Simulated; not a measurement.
A relaxed cell of KAu2 is given with its symmetry left out. The cell was found from a structure generator's guess, not taken from experiment.

These are results of an electronic-structure code, DFT PBE, scalar-relativistic, plane waves, PAW, not measurements. Cutoff 420 eV, Γ-centred mesh, Gaussian smearing, no spin polarisation.

```xyz
3
Lattice="4.7017 0.0000 0.0000 -2.3508 4.0718 0.0000 0.0000 0.0000 4.6426" Properties=species:S:1:pos:R:3 pbc="T T T"
K     0.0000    0.0000    2.3213
Au    0.0000    2.7145    0.0000
Au    2.3508    1.3573    0.0000
```

Energies over the elements count from the elements' standard structures at the same level, with no fitted energy shifts.

Problem. What space group does it have?

Solution. P6/mmm (No. 191), the AlB2 type. Conventional cell: a = 4.702 Å, c = 4.643 Å. K is surrounded by 12 Au at 3.57 Å; Au is surrounded by 3 Au at 2.71 Å and 6 K at 3.57 Å.

Problem. How far does it lie from the elements in energy?

Solution. −0.24 eV/atom. Whether it is stable depends on the other phases of the system, which aren't compared here.

Problem. Is it a metal?

Solution. Yes, bands cross the Fermi level on the 12×12×10 mesh.

The last run used a 12×12×10 mesh (in the run's order of axes) for its 3-atom cell and Gaussian smearing of 0.10 eV. These runs have no spin–orbit coupling, which can matter for Au. A later test with randomly moved atoms came back to the same energy, though modes that don't fit the test's cell weren't probed.

Wall-clock times with 3 atoms in the input, where recorded: PBE single point, 2.8 s; PBE cell relaxation, 29 s. They ran on one thread of Arm Neoverse V1. Launch command: `dft run input.yaml --threads 1 --pin off --max-ram 3072MiB --backend cpu --events-out ev --progress --plain --runs-dir out`. This isn't a like-for-like benchmark. The hosts were shared, so the times are rough. The program was a development build.
